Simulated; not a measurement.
CrGe$_{2}$N$_{4}$:
```
CELL_PARAMETERS angstrom
      2.98502     0.00000     0.00000
     -1.49251     2.58510     0.00000
      0.00000     0.00000    41.00000
ATOMIC_POSITIONS crystal
  N  0.33333 0.66667 0.41267
  Ge 0.66667 0.33333 0.42752
  N  0.66667 0.33333 0.47288
  Cr 0.00000 0.00000 0.50000
  N  0.66667 0.33333 0.52712
  Ge 0.66667 0.33333 0.57248
  N  0.33333 0.66667 0.58733
```
The run is spin-polarised; directions of the spins, atom by atom: 0 0 0 ↑ 0 0 0.
Free-standing layer in the xy plane with vacuum along z and no interaction between images.

Relaxed with r²SCAN+D4.

Question: All from r²SCAN+D4 (plane waves, PAW), unless another level is named. Give the electronic character.

Answer: metallic.

Question: Give the work function.

Answer: 5.46 eV.

Space group P-6m2 (MA2Z4 (prismatic core, outer Z over the empty site)-type). The layer was typed in or built on a layer type; whether it exists free-standing was not checked. Symmetry was held in the r²SCAN+D4 relaxation; its stability against distortions is not shown here. The final state is ferromagnetic, the only order run, not a proven ground state. The cell computed holds one magnetic atom, so no antiferromagnetic order was within reach. Other orbital occupations within this spin state were not tried. No Hubbard U is applied.

Potentials: the later of the program's two PAW sets.
